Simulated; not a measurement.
Energy ranking of HfTe4 structures

Method: DFT PBE, scalar-relativistic, plane waves, PAW. Settings: cutoff 420 eV, Γ-centred meshes spaced at most about 0.3 Å⁻¹, and about 0.25 Å⁻¹ or finer for metals (2π included), Gaussian smearing. No spin polarisation.

Formation energies are uncorrected and refer to the elements' standard structures at the same level.

All energies are static (0 K, no zero-point motion). The comparison covers the computed candidates alone. Spin–orbit coupling, which can matter for Hf and Te, is left out. The reference form of Te is held partly by dispersion forces, which this level lacks.

Invented guesses were relaxed alike, and ends that match in structure were merged. ΔE counts from the first row. Coordination counts Te atoms around Hf (those within 1.25 times the shortest such distance or 1.15 times the sum of covalent radii; a plus sign parts nearer from farther groups; the shortest distance is added where it is long for a bond). The ends were matched against large subsets of the Crystallography Open Database and the Materials Project, so a missing match doesn't prove that a structure is unreported.

```json
{"#": "1", "reached from": "PbF4 type (I4/mmm)", "type and space group": "I4/mmm (No. 139)", "atoms": "5", "Å³/atom": "30.6", "coordination": "Hf 6", "ΔE (meV/atom)": "0", "gap on mesh (eV)": "0.00", "in databases": "no match"}
{"#": "2", "reached from": "MnGa4 type (Im-3m)", "type and space group": "Im-3m (No. 229)", "atoms": "5", "Å³/atom": "32.4", "coordination": "Hf 8", "ΔE (meV/atom)": "62", "gap on mesh (eV)": "0.00", "in databases": "no match"}
{"#": "3", "reached from": "random cell", "type and space group": "P-43m (No. 215)", "atoms": "5", "Å³/atom": "35.2", "coordination": "Hf 4", "ΔE (meV/atom)": "325", "gap on mesh (eV)": "0.00", "in databases": "no match"}
{"#": "4", "reached from": "random cell", "type and space group": "Pm-3m (No. 221)", "atoms": "5", "Å³/atom": "35.8", "coordination": "Hf 12+8 from 4.0 Å", "ΔE (meV/atom)": "1032", "gap on mesh (eV)": "0.00", "in databases": "no match"}
```

The lowest: Space group I4/mmm (No. 139), tetragonal, a = 5.777 Å, c = 9.163 Å. Hf is surrounded by 6 Te at 2.81–2.89 Å; Te on a site of symmetry 4mm has 1 Hf at 2.81 Å and 5 Te at 3.39–3.53 Å; around Te on a site of symmetry mmm lie 2 Hf at 2.89 Å and 4 Te at 3.39 Å. Its energy over the elements is −0.12 eV/atom. Whether it is stable depends on the other phases of the system, which aren't compared here. An observed structure of this formula, if there is one, may be missing.

```cif
data_structure
_symmetry_space_group_name_H-M 'I4/mmm'
_symmetry_Int_Tables_number 139
_cell_length_a 5.7775
_cell_length_b 5.7775
_cell_length_c 9.1630
_cell_angle_alpha 90.000
_cell_angle_beta 90.000
_cell_angle_gamma 90.000
_cell_volume 305.85
loop_
_atom_site_label
_atom_site_type_symbol
_atom_site_symmetry_multiplicity
_atom_site_Wyckoff_symbol
_atom_site_fract_x
_atom_site_fract_y
_atom_site_fract_z
_atom_site_occupancy
Hf1 Hf 2 a 0.00000 0.00000 0.00000 1
Te1 Te 4 e 0.00000 0.00000 0.30720 1
Te2 Te 4 c 0.00000 0.50000 0.00000 1
```

The second: Space group Im-3m (No. 229), cubic, a = 6.867 Å. Hf has 8 Te at 2.97 Å; Te is surrounded by 2 Hf at 2.97 Å and 6 Te at 3.43 Å. Counting Te atoms around Hf, the first has Hf 6 and the second has Hf 8. Cells relaxed within their symmetry can be saddle points. Some candidate types were left out of the draw beforehand, so a known form may be missing.
